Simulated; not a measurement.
TiN (rock salt, Fm-3m) at seven volumes, plane-wave PAW PBE, scaled uniformly. One row is withheld.

```tsv
V (Å³/atom)	P (GPa)
8.712	31.92
8.999	19.55
9.286	?
9.573	0.00
9.861	-7.68
10.148	-14.25
10.435	-19.85
```

### Question
Fit the shown pressures and predict the withheld one.

### Answer
P = (3/2)B₀(x^(7/2) − x^(5/2))[1 + (3/4)(B′ − 4)(x − 1)] with x = (V₀/V)^(2/3). Least squares on the six rows gives V₀ = 9.573 Å³/atom, B₀ = 277 GPa, B′ = 4.27. At V = 9.286, x = 1.0205 and P = 9.00 GPa. The run itself gave 9.01 GPa.

The cell was relaxed with PBE under the symmetry of its start. The run is not spin-polarised.

Potentials: the later of the program's two PAW sets.
